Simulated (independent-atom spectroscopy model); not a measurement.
## X-ray reflectivity of WO₃ / VO₂ / PbS / GaAs / Si

Simulated: specular X-ray reflectivity by Parratt recursion with Névot-Croce roughness and Henke factors; no beam divergence or background; θ is the grazing angle of incidence, not 2θ. Photon energy 8047.8 eV; layers from the top.

```csv
layer,density (g/cm³),thickness (nm),roughness of its top (nm)
WO₃,6.43,9.35,0.82
VO₂,4.01,42.4,0.85
PbS,6.95,6.57,0.61
GaAs,5.09,31.8,0.44
Si,2.33,substrate,0.63
```

(θ (°), log₁₀ R): (0.060, -0.01), (0.070, -0.01), (0.080, -0.01), (0.090, -0.02), (0.100, -0.02), (0.110, -0.02), (0.120, -0.02), (0.130, -0.02), (0.140, -0.03), (0.150, -0.03), (0.160, -0.03), (0.170, -0.03), (0.180, -0.04), (0.190, -0.04), (0.200, -0.04), (0.210, -0.05), (0.220, -0.05), (0.230, -0.06), (0.240, -0.06), (0.250, -0.07), (0.260, -0.08), (0.270, -0.10), (0.280, -0.14), (0.290, -0.22), (0.300, -0.23), (0.310, -0.33), (0.320, -0.46), (0.330, -0.47), (0.340, -0.39), (0.350, -0.52), (0.360, -0.81), (0.370, -0.81), (0.380, -0.80), (0.390, -0.73), (0.400, -0.73), (0.410, -0.98), (0.420, -1.51), (0.430, -1.33), (0.440, -1.12), (0.450, -1.17), (0.460, -1.29), (0.470, -1.41), (0.480, -1.74), (0.490, -2.49), (0.500, -1.89), (0.510, -1.54), (0.520, -1.57), (0.530, -1.91), (0.540, -2.53), (0.550, -2.67), (0.560, -2.62), (0.570, -2.50), (0.580, -2.15), (0.590, -2.01), (0.600, -2.17), (0.610, -2.86), (0.620, -3.28), (0.630, -2.42), (0.640, -2.26), (0.650, -2.39)

The reflectivity stays below one half from 0.31° on. Away from its ends the grid shows 6 minima deeper than 0.02 in log₁₀ R, and log₁₀ R is -2.4 at 0.65°.
